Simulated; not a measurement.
ThCd3 in the AuCu3-type structure

Method: PBEsol, scalar-relativistic; no spin polarisation; PAW, 420 eV, 8×8×8 k-mesh, Gaussian smearing of 0.05 eV; PAW files: the program's generated set soft_2.

```xyz
4
Lattice="4.6194 0.0000 0.0000 0.0000 4.6194 0.0000 0.0000 0.0000 4.6194" Properties=species:S:1:pos:R:3 pbc="T T T"
Th    0.0000    0.0000    0.0000
Cd    0.0000    2.3097    2.3097
Cd    2.3097    2.3097    0.0000
Cd    2.3097    0.0000    2.3097
```

The cell came from substitution into a structure type; no database entry of this phase was matched, which doesn't show that none exists.

The cell above was scaled in volume, its shape and atoms being fixed by the lattice's symmetry. Energies are counted from the cell above.

The cell is relaxed to zero pressure at this level.

```csv
V (Å³/atom),ΔE (meV/atom),P from the stress (GPa)
23.657,9.62,3.26
24.150,2.33,1.55
24.643,0.00,0.04
25.136,2.07,-1.31
25.629,8.03,-2.50
```

Task: Do the energies and the pressures agree? Compare −ΔE/ΔV between neighbouring points (1 meV/Å³ = 0.1602 GPa) with the mean of their pressures.

Result: 
| interval (Å³/atom) | −ΔE/ΔV (GPa) | mean P (GPa) |
| --- | --- | --- |
| 23.66 to 24.15 | 2.4 | 2.4 |
| 24.15 to 24.64 | 0.8 | 0.8 |
| 24.64 to 25.14 | -0.7 | -0.6 |
| 25.14 to 25.63 | -1.9 | -1.9 |
They differ by 0.04 GPa at most.

Task: What do the two routes give for V0, B0 and B0′?

Result: A third-order Birch–Murnaghan fit of the energies: V0 = 24.65 Å³/atom, B0 = 71 GPa, B0′ = 5.1. A polynomial of P in ln V, with B = −dP/d ln V at P = 0: V0 = 24.66 Å³/atom, B0 = 71 GPa, B0′ = 5.0.

B0·V0 = 71.3 GPa × 24.65 Å³ = 10.97 eV/atom sets the scale: near the minimum ΔE ≈ ½ B0 V0 x², with x = V/V0 − 1, and a pressure of 0.7 GPa squeezes the volume by about 1 %. At the ends of the curve: x = −4.0 % predicts 8.9 meV/atom and the run gives 9.6; x = +4.0 % predicts 8.7 meV/atom and the run gives 8.0. The curve is steeper than the parabola on the compressed side and flatter on the expanded side: the bulk modulus rises with pressure.

For elements this heavy, spin–orbit coupling would shift levels and gaps; it isn't included here. The run is a metal.

Cost: 5 of the runs behind this (PBEsol single point; inputs of 4 atoms) took 1.9 to 9.8 s of wall time each (median 2 s), on 4 threads (processor not recorded). The program was a development build.
